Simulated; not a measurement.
An input:

Input:
```yaml
crystal:
  lattice:
    - [3.3145547336, 0.0, 0.0]
    - [0.0, 3.3145547336, 0.0]
    - [0.0, 0.0, 6.788509475]
  atoms:
    - { symbol: Ti, position: [0.0, 0.5, 0.6784345782] }
    - { symbol: Ti, position: [0.5, 0.0, 0.3215654218] }
    - { symbol: Ge, position: [0.0, 0.0, 0.0] }
    - { symbol: Ge, position: [0.5, 0.5, 0.0] }
    - { symbol: O, position: [0.5, 0.0, 0.6068945008] }
    - { symbol: O, position: [0.0, 0.5, 0.3931054992] }
kpoints:
  mp_grid: { grid: [12, 12, 6] }
basis: { xc_grid: 2 }
hamiltonian:
  xc: pbesol
  pseudopotentials: { paw: { folder: ./paw }, kind: paw }
scf:
  occupations: { method: gaussian, width: 0.05 }
relax:
  f_tol: 0.002
  max_steps: 60
  cell: { stress_tol: 0.015 }
output: { eigenvalues: true }
```

### Question
How many symmetry operations and irreducible k-points will the run report?

### Answer
16 operations, 112 of 864 k-points.

### Question
With a cutoff of 420 eV, how many plane waves at Γ?

### Answer
1455.

It took roughly 3 core-minutes on shared server cores.

Space group P4/nmm. The start of the workflow was typed in or built on a structure type; neither database checked (COD, Materials Project) lists it. Its standing as an ambient phase is unchecked. The PBEsol relaxation kept the symmetry of its start; its stability against distortions is not shown here. The run is not spin-polarised.

Potentials: the earlier of the program's two PAW sets. The files were generated under PBE; for other functionals the program regenerates the frozen cores, and for LDA and PBEsol the local potential too.

The program is a plane-wave DFT code.
